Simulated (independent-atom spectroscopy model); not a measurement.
Sr₃Ti₂O₇: neutron scattering length density

Material: Sr₃Ti₂O₇, density 5.04 g/cm³ (from a cell in the Crystallography Open Database). Computed from tabulated neutron scattering lengths and cross sections; absorption goes as the wavelength, and magnetic scattering is left out.

Wavelength 2.5 Å.

| Item | Value |
| --- | --- |
| Scattering length density | 3.54 × 10⁻⁶ Å⁻² |
| Critical q | 0.0133 Å⁻¹ |
| Absorption coefficient | 0.144 cm⁻¹ |
| Incoherent coefficient | 0.0382 cm⁻¹ |
| N × coherent cross section (no crystal structure) | 0.330 cm⁻¹ |
| 1/e length, absorption and incoherent | 55.0 mm |
| X-ray scattering length density at Cu Kα (rₑNΣf₁, Henke) | 38.8 × 10⁻⁶ Å⁻² |
